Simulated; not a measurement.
Start of a relaxation of SiGe:

```cif
data_structure
_symmetry_space_group_name_H-M 'P4/mmm'
_symmetry_Int_Tables_number 123
_cell_length_a 3.3572
_cell_length_b 3.3572
_cell_length_c 7.1077
_cell_angle_alpha 90.000
_cell_angle_beta 90.000
_cell_angle_gamma 90.000
_cell_volume 80.11
loop_
_atom_site_label
_atom_site_type_symbol
_atom_site_symmetry_multiplicity
_atom_site_Wyckoff_symbol
_atom_site_fract_x
_atom_site_fract_y
_atom_site_fract_z
_atom_site_occupancy
Si1 Si 2 h 0.50000 0.50000 0.17229 1
Ge1 Ge 2 e 0.50000 0.00000 0.50000 1
```

Computed with DFT PBE, scalar-relativistic, plane waves, PAW. Cutoff 420 eV, Gaussian smearing, Γ-centred meshes. Cell and atoms relax first on a coarse mesh and then on a finer one. In between, the cell is made exact in the group found at 0.06 Å. In metals the finer mesh still leaves noise of several meV/atom or more. The steps can't lower the symmetry of their start. No spin polarisation.

A guess keeps its type if space group and coordination stay and the shape of the cell changes little (axis ratios within about 15 %, angles within 6°); the volume may change.

Question: Does this structure survive the relaxation?

Answer: It doesn't keep its type. The symmetry stays P4/mmm (No. 123). The volume per atom grows by 21.1 %, from 20.0 to 24.3 Å³. The shortest distance goes from 2.37 Å (Ge–Ge) to 2.34 Å (Si–Si). The ratio c/a of the conventional cell changes by a factor of 0.60. Counting neighbours within 15 % of an atom's shortest distance, the start has Ge 4, Si 1 and the end Ge 4, Si 5. In detail, at the end around Si lie 1 Si at 2.34 Å, 4 Ge at 2.61 Å and 1 Si at 3.02 Å; around Ge lie 4 Si at 2.61 Å and 4 Ge at 3.01 Å.

```xyz
4
Lattice="4.2539 0.0000 0.0000 0.0000 4.2539 0.0000 0.0000 0.0000 5.3607" Properties=species:S:1:pos:R:3 pbc="T T T"
Si    2.1269    2.1269    1.1695
Si    2.1269    2.1269    4.1912
Ge    2.1269    0.0000    2.6803
Ge    0.0000    2.1269    2.6803
```

The last run used a 10×10×10 mesh for its 4-atom cell and Gaussian smearing of 0.10 eV. Symmetry constrained the relaxation, so the result can be a saddle point. Another cell of SiGe relaxed alike, in P6_3mc (a Materials Project cell), lies 0.55 eV/atom lower, so this cell isn't the stable form at this level.

Wall time of the runs with 4 atoms in the input, where recorded: PBE single point, 3 s; PBE cell relaxation (3 runs), 69 s to 2.2 min each. They ran on one thread of Arm Neoverse V1. Launch command: `dft run input.yaml --threads 1 --pin off --max-ram 2560MiB --backend cpu --events-out ev --progress --plain --runs-dir out`. Each time covers all that its run computed. The hosts were shared with other jobs. The program was a development build.
